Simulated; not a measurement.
Y₂F₂N:
```
CELL_PARAMETERS angstrom
      3.46342     0.00000     0.00000
     -1.73171     2.99941     0.00000
      0.00000     0.00000    37.00000
ATOMIC_POSITIONS crystal
  F  0.33333 0.66667 0.43023
  Y  0.66667 0.33333 0.46403
  N  0.00000 0.00000 0.50000
  Y  0.33333 0.66667 0.53597
  F  0.66667 0.33333 0.56977
```
The layer is periodic in x and y and isolated along z.

Relaxed with PBE.

Q: Decompose the optical modes at Γ and say which are infrared and Raman allowed.

A: Point group -3m: 2A1g + 2A2u + 2Eg + 2Eu. Infrared: A2u, Eu. Raman: A1g, Eg.

Q: Assign frequencies (DFPT, plane-wave PAW PBE).

A: Eg 125, A1g 202, Eg 236, Eu 242, A2u 358, A1g 383, Eu 438, A2u 449 cm⁻¹.

Space group P-3m1 (M2XT2 MXene (fcc sites)-type). The layer was typed in or built on a layer type; whether it exists free-standing was not checked. The cell was relaxed with PBE under the symmetry of its start; its stability against distortions is not shown here. The workflow began spin-polarised and lost its moments. As this level gives no gap, phonon frequencies hold no LO–TO term and depend on the k-mesh and smearing (Fermi–Dirac, 0.1 eV here).

Potentials: the later of the program's two PAW sets.
